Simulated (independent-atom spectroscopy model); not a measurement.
Peak areas are calculated for a homogeneous solid (computed cross sections, dipole angular factors, TPP-2M paths, tabulated binding energies of the elements, no chemical shifts). The TPP-2M gap parameter is set to 0, which shortens the paths if the solid is an insulator. Listed are full shells bound by more than 14 eV, with kinetic energy above 150 eV and area above 1 % of the strongest (a doublet is listed only if both partners pass the cuts on binding and kinetic energy, and then whole if its stronger partner passes 1 %); Auger lines and the 2s levels of N, O and F are left out, and shallow levels are bands in real solids. Conditions: photon energy 1486.7 eV, 54.7° between source and analyser; density 5.222 g/cm³.

Question: Which composition gives this spectrum?

```tsv
binding energy (eV)	relative intensity
20.0	5.8
36.0	2.0
66.2	9.7
68.0	5.0
72.6	14.3
110.8	5.8
117.8	19.7
142.6	66.4
271.0	23.0
286.0	10.3
378.6	8.4
852.7	51.9
870.0	26.3
1008.6	15.7
1189.6	100.0
1221.9	64.5
```

In this model the signal per atom, relative to the largest, is 1.00 for the peak at 1189.6, 0.519 for the peak at 852.7, 0.0494 for the peak at 117.8.

A. GdAl₂Ni
B. GdAl₄Ni
C. Gd₂AlNi₂
D. GdAlNi₄

Answer: B. Assignments: 20.0 Gd 5p, 36.0 Gd 5s, 66.2 Ni 3p3/2, 68.0 Ni 3p1/2, 72.6 Al 2p, 110.8 Ni 3s, 117.8 Al 2s, 142.6 Gd 4d, 271.0 Gd 4p3/2, 286.0 Gd 4p1/2, 378.6 Gd 4s, 852.7 Ni 2p3/2, 870.0 Ni 2p1/2, 1008.6 Ni 2s, 1189.6 Gd 3d5/2, 1221.9 Gd 3d3/2. Intensity over signal per atom gives Gd 100.0/1.00 ≈ 100, Ni 51.9/0.519 ≈ 100, Al 19.7/0.0494 ≈ 400, in the ratio 1 : 1 : 4.
